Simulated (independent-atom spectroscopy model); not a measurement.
Sm₃GaCoS₇: ion backscattering

Material: Sm₃GaCoS₇, density 5.267 g/cm³ (from a DFT-relaxed cell). Calculated for a thin film: kinematic factor at the mean atomic weight, Rutherford cross section in the laboratory frame with L'Ecuyer screening, area = atoms × cross section. Energy loss, isotope splitting and nuclear resonances are left out, resolution is ideal, and atoms about as light as the ion give no peak.

Input settings:

```yaml
task: "rbs"
elements: ["Sm", "Ga", "Co", "S"]
counts: [3, 1, 1, 7]
density: 5.267   # g/cm^3
ion: "He"
ion_energy: 1.0   # MeV
scattering_angle: 170   # deg
```

Conditions: 1 MeV ⁴He ions, scattering angle 170°.

```
energy (keV)  assignment  relative intensity  kinematic factor  cross section (b/sr)
         608           S                15.4            0.6076                  1.30
         763          Co                 6.4            0.7634                  3.77
         796          Ga                 8.4            0.7960                  4.97
         900          Sm               100.0            0.8997                  19.7
```

Task: How do the shares of the listed intensity compare with the atomic fractions?

Result: Sm: 76.8 % of the intensity, 25.0 % of the atoms; S: 11.8 % of the intensity, 58.3 % of the atoms; Ga: 6.5 % of the intensity, 8.3 % of the atoms; Co: 4.9 % of the intensity, 8.3 % of the atoms. The Rutherford cross section grows roughly as Z².
